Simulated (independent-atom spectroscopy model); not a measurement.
**X-ray reflectivity of In₂O₃ / SrTiO₃**

Simulated: specular X-ray reflectivity by Parratt recursion with Névot-Croce roughness and Henke factors; no beam divergence or background; θ is the grazing angle of incidence, not 2θ. Photon energy 8047.8 eV; layers from the top.

| layer | density (g/cm³) | thickness (nm) | roughness of its top (nm) |
| --- | --- | --- | --- |
| In₂O₃ | 7.14 | 2.29 | 0.76 |
| SrTiO₃ | 5.12 | substrate | 0.69 |

(θ (°), log₁₀ R): (0.100, -0.02), (0.150, -0.03), (0.200, -0.05), (0.250, -0.07), (0.300, -0.15), (0.350, -0.79), (0.400, -1.18), (0.450, -1.45), (0.500, -1.67), (0.550, -1.85), (0.600, -2.02), (0.650, -2.17), (0.700, -2.32), (0.750, -2.46), (0.800, -2.60), (0.850, -2.74), (0.900, -2.87), (0.950, -3.01), (1.000, -3.14), (1.050, -3.28), (1.100, -3.42), (1.150, -3.57), (1.200, -3.71), (1.250, -3.86), (1.300, -4.02), (1.350, -4.17), (1.400, -4.34), (1.450, -4.51), (1.500, -4.68), (1.550, -4.86), (1.600, -5.04), (1.650, -5.23), (1.700, -5.43), (1.750, -5.63), (1.800, -5.84), (1.850, -6.04), (1.900, -6.24), (1.950, -6.42), (2.000, -6.59), (2.050, -6.73)

The reflectivity stays below one half from 0.35° on. Away from its ends the grid shows no minima deeper than 0.02 in log₁₀ R, and log₁₀ R is -6.7 at 2.05°.
